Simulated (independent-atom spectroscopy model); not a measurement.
k-ratios are calculated against notional pure-element standards by Monte Carlo with 8000 tracks; absorption is included, secondary fluorescence is not, and H to Be give no line.

Question: At 15 keV and take-off angle 52.5° a compound of density 5.893 g/cm³ gives the k-ratios Na Kα 0.0308, Mo Lα 0.459, Se Lα 0.372. It holds only these elements. What is its simplest formula?

Answer: The composition follows by iterating the matrix correction: NaMo₃Se₃, with mass fractions Na 4.2 %, Mo 52.6 %, Se 43.2 %. The matrix corrections, mass fraction over k-ratio, are Na 1.36, Mo 1.14, Se 1.16; the escaping fractions of the generated X-rays are Na 0.52, Mo 0.76, Se 0.68.

Run: 0.79 s of CPU time on 1 thread of Intel(R) Xeon(R) Processor @ 2.60GHz (shared host), peak memory 0.87 GiB. The time includes the standards where they had not yet been cached.
